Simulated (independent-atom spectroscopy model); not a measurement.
## Ni₆Se₅: ion backscattering

Material: Ni₆Se₅, density 6.964 g/cm³ (from a DFT-relaxed cell). Simulated ion backscattering from a thin film (Rutherford cross sections with L'Ecuyer screening, mean atomic weights, no energy loss or resonances); ideal resolution, and atoms about as light as the ion give no peak.

Conditions: 2 MeV ⁴He ions, scattering angle 170°.

```csv
energy (keV),assignment,relative intensity,kinematic factor,cross section (b/sr)
1525,Ni,81.1,0.7625,1.02
1635,Se,100.0,0.8176,1.50
```
